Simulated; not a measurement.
A generated cell, not matched to a known phase here, of NaS: Fm-3m (No. 225), cF8, rock salt type; a = b = c = 5.6355 Å, α = β = γ = 90.00°; S 4a (0.000, 0.000, 0.000); Na 4b (0.500, 0.500, 0.500). All values below come from r2SCAN (plane waves to 500 eV, PAW, scalar-relativistic). Element references, the lowest calculated here: Na (P6₃/mmc, not the ambient form), S (Fddd).

Total energies (eV/atom, σ → 0; comparable only within this code, potentials and settings):

```csv
phase,E (eV/atom)
NaS (Fm-3m),-1197.624
Na (P6₃/mmc),-1488.615
S (Fddd),-905.816
Na2S (Fm-3m),-1295.622
```

### Question
What is the formation energy of this Fm-3m form of NaS from the elements?

### Answer
E_f = -1197.624 − [1 × (-1488.615) + 1 × (-905.816)] / 2 = -0.41 eV/atom (-0.8 eV per formula unit).

### Question
How does this cell stand against the other phases calculated?

### Answer
It lies 0.55 eV/atom above their hull: NaS → 0.5 Na2S + 0.5 S (Na2S Fm-3m, S Fddd) releases that much. A lower structure of this composition may exist.

Hull of the energies calculated here, no anion corrections, zero temperature, no zero-point energy; an uncalculated phase could lie lower. Values are rounded to 0.01 eV/atom. Not shown to be the ambient phase of their composition (a lower form may be missing, and a cell relaxed within its start's symmetry can be a saddle point): NaS (Fm-3m). All runs were done without spin polarisation. NaS has an odd number of electrons per formula unit (a hole in the S 3p shell), so a magnetic state, not tried here, may lie lower and would shift its formation energy and its height above the hull.
